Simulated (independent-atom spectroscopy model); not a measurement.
Model calculation of the angle-resolved photoelectron peak ratio of a uniform film on a substrate, with effective attenuation lengths from TPP-2M inelastic mean free paths (nominal band gaps) corrected for elastic scattering by the single-scattering albedo, Dirac-Hartree-Slater cross sections, magic-angle geometry in the dipole approximation. Angles are from the surface normal. Film MoSe₂ (6.74 g/cm³) on Si (2.33 g/cm³), photon energy 1486.7 eV, peaks Mo 3p3/2 (film) and Si 2s (substrate).

Attenuation lengths: 1.65 nm for the film peak in the film, 1.96 nm for the substrate peak in the film and 2.75 nm in the substrate.

Task: The model is R = R∞·[1 − exp(−d/(L_f cos θ))]/exp(−d/(L_s cos θ)), with L_f and L_s the lengths of the film and substrate peaks in the film, and R∞ = 1.207 the ratio of the two bulk signals. How thick is the film?

```csv
emission angle (°),film/substrate ratio
0,0.275
10,0.280
20,0.294
30,0.322
40,0.368
45,0.402
50,0.447
55,0.509
```

Result: d = 0.35 nm. At normal emission 1 − exp(−d/L_f) = 0.191 and exp(−d/L_s) = 0.837, which gives R ≈ 0.275.
